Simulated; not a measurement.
# LaTl: settings compared

Launch command:

```bash
dft run input.yaml --threads 1 --pin off --max-ram 2560MiB --backend cpu --events-out ev --progress --plain --runs-dir out
```

Input:

```yaml
crystal:
  lattice:
    - [0.0, 3.285284, 3.285284]
    - [3.285284, 0.0, 3.285284]
    - [3.285284, 3.285284, 0.0]
  atoms:
    - { symbol: La, position: [0.0, 0.0, 0.0] }
    - { symbol: Tl, position: [0.5, 0.5, 0.5] }
  symmetry: { tolerance: 0.0003 }
kpoints:
  mp_grid: { grid: [5, 5, 5], shift: [0, 0, 0] }
magnetization:
  spin_polarized: false
scf:
  occupations: { method: fermi_dirac }
hamiltonian:
  pseudopotentials: { kind: paw }
  xc: pbe
basis:
  ecutwfc: 420
output:
  forces: true
  stress: true
  eigenvalues: true
```

Origin of the cell: a known structure type with other elements, at an estimated volume, so it need not be a known compound.

The smearing width isn't typed, so it takes its default of 0.1 eV.

Output of this run (shortened):

```
Pseudopotentials: kind: paw
Pseudopotential: La, paw, valence charge 11, recommended cutoff 420 eV (normal), La.paw
Pseudopotential: Tl, paw, valence charge 13, recommended cutoff 420 eV (normal), Tl.paw
Functional definition: PBE
  exchange = pbe_x(kappa = kappa, mu = beta*pi^2/3)
  correlation = pbe_c(beta = beta)
Crystal: 2 atoms, lattice volume = 70.917 Å³
Basis set: ecut = 420 eV, 1411 PW (Γ), exchange–correlation on 64×64×64 points (8 copies of the dense FFT grid, shifted against one another)
Bands: 16, of which v1, the nominal top of the filled ones, is band 12 counted from 1 (11 counted from 0)
Symmetry: 48 space group operations
Space group: Fm-3m (ITA 225), of the structure as read, at distance tolerance 1.2e-3 Å
k-points: 10 of 125
[… 4 lines left out …]
Initial density: superposition of atomic densities (neutral atoms: chi_scale 0, normalization atom), corrected by the library's trained network
Functional: x = pbe(κ = 0.804, μ = 0.219515), c = pbe(β = 0.066725)
SCF iter   1: F=—  HF=-17694.581689 eV  Δρ=1.33e-3  dr2=9.89e-4
SCF iter   2: F=—  HF=-17694.581177 eV  Δρ=7.46e-4  dr2=3.80e-4
SCF iter   3: F=—  HF=-17694.581293 eV  Δρ=1.91e-4  dr2=4.19e-5
SCF iter   4: F=—  HF=-17694.581301 eV  Δρ=5.48e-5  dr2=3.94e-6
SCF iter   5: F=—  HF=-17694.581301 eV  Δρ=1.42e-5  dr2=1.68e-7
SCF iter   6: F=-17694.581301 eV  HF=-17694.581301 eV  Δρ=4.24e-6  dr2=1.93e-8
SCF 1 converged in 6 iterations: F = -17694.581301 eV  dr2 = 1.93e-8
SCF converged after 6 iterations
Free energy (F): -17694.581301 eV
Harris-Foulkes:  -17694.581301 eV  (|F-HF|=2.91e-11)
Internal energy: -17694.441148 eV  (E = F + TS)
E sigma→0 (E₀):  -17694.511225 eV
Entropy (-TS):   -0.140154 eV (-70.077 meV/atom)
Fermi energy:    9.405172 eV
--- Per-component energies (eV) ---
  E_band       = -65.924173
  E_kinetic    = 525.556263
  E_local      = -1388.487717  (includes V_loc(G=0)·N_el)
  E_nonlocal   = 411.114576
  E_hartree    = 505.885096
  E_xc         = -369.287765
  E_vxc        = -288.877079  (∫ρ·V_xc dr)
  E_paw        = -15580.765392  (= ΣΔE_a)
  E_vpaw       = -336.999606  (= ΣTr[D̂ρ^β])
  E_aug_tail   = 0.000033  (compensation charges beyond the density's cutoff)
  E_ewald      = -1798.456242
  E_smearing   = -0.140154  (= −TS)
  Σ components = -17694.581301   (vs F -17694.581301, Δ=0.00e0)
--- Forces (eV/Å), atoms counted from 1 ---
  atom   1  La    -0.000000     0.000000    -0.000000
  atom   2  Tl     0.000000    -0.000000    -0.000000
  max |Σ_I F_I| component: 0.0 eV/Å
--- Stress (GPa, compression-positive) ---
        1.297991       0.000000      -0.000000
        0.000000       1.297991      -0.000000
       -0.000000      -0.000000       1.297991
  P = ⅓ Tr σ = 1.2980 GPa (12.980 kbar)
```

The same input was run again with these changes:

1. `scf.lower_state_search` default → standard; `hamiltonian.dispersion` default → d3bjatm
2. `kpoints.mp_grid.grid` [5, 5, 5] → [6, 6, 6]; `basis.ecutrho_ratio` default → 12
3. `basis.ecutrho_ratio` default → 8; `basis.ecutwfc` 420 → "500 eV"; `scf.eigensolver.kind` default → davidson; `basis.precision` default → f64
4. `hamiltonian.hubbard` default → { sites: [{ species: La, l: f, u_eff: 20.0 }] }; `scf.max_iter` default → 50

```json
{"run": "base", "end": "converged", "SCF iterations": "6", "P (GPa)": "1.30", "max force component (eV/Å)": "0.000", "moment (μB)": "–", "ΔE(σ→0) (meV/atom)": "0"}
{"run": "1", "end": "converged", "SCF iterations": "6", "P (GPa)": "-0.12", "max force component (eV/Å)": "0.000", "moment (μB)": "–", "ΔE(σ→0) (meV/atom)": "–"}
{"run": "2", "end": "converged", "SCF iterations": "6", "P (GPa)": "1.38", "max force component (eV/Å)": "0.000", "moment (μB)": "–", "ΔE(σ→0) (meV/atom)": "10.15"}
{"run": "3", "end": "converged", "SCF iterations": "6", "P (GPa)": "1.30", "max force component (eV/Å)": "0.000", "moment (μB)": "–", "ΔE(σ→0) (meV/atom)": "-0.83"}
{"run": "4", "end": "converged", "SCF iterations": "7", "P (GPa)": "2.19", "max force component (eV/Å)": "0.000", "moment (μB)": "–", "ΔE(σ→0) (meV/atom)": "–"}
```

Energies are compared only where functional, datasets, charge and starting cell are the same.

Not properties of the system: run 4 (an enormous U).

Caveats of the base run: no spin-orbit coupling, though heavy elements are present; the k mesh is coarse if the cell is a metal.

The base run took 0.89 s on 1 thread of Arm Neoverse V2, on a shared host, peak memory 0.31 GiB, from the program's own first density.
